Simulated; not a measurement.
Property card for two-dimensional V$_{2}$OSe$_{2}$

V2OSe2:
```yaml
crystal:
  lattice:
    - [3.89367, 0.00000, 0.00000]
    - [0.00000, 3.89367, 0.00000]
    - [0.00000, 0.00000, 33.00000]
  atoms:
    - { symbol: O, position: [0.00000, 0.00000, 0.50000] }
    - { symbol: V, position: [0.50000, 0.00000, 0.50000] }
    - { symbol: V, position: [0.00000, 0.50000, 0.50000] }
    - { symbol: Se, position: [0.50000, 0.50000, 0.55229] }
    - { symbol: Se, position: [0.50000, 0.50000, 0.44771] }
```
The run is spin-polarised; directions of the spins, atom by atom: 0 ↑ ↓ 0 0.
The layer is periodic in x and y and isolated along z.

Method: the unnamed program at the PBE level (PAW). Lattice and atoms are relaxed at this level; other levels are named.

Structure:

```json
{
 "In-plane lattice": "a = 3.894 Å",
 "distance_between_the_outermost_nuclei": "3.45 Å"
}
```

Electronic structure:

```json
{
 "electronic_character": "metallic",
 "work_function": "5.31 eV"
}
```

Magnetism:

```json
{
  "magnetic_order": "antiferromagnetic",
  "net_moment": "0.00 μB per atom"
}
```

Space group P4/mmm (V2Se2O-type). The layer was typed in or built on a layer type; whether it exists free-standing was not checked. Symmetry was held in the PBE relaxation, as lowered by the spin order; its stability against distortions is not shown here. Magnetic state: antiferromagnetic, chosen from 5 collinear starts compared on coarse meshes (ties went to the first, and starts can fall back to one state), not a proven ground state. No Hubbard U is applied. The compound may be a true metal, but semilocal functionals without U, or a wrong spin order, can also close a gap.

Potentials: the later of the program's two PAW sets.
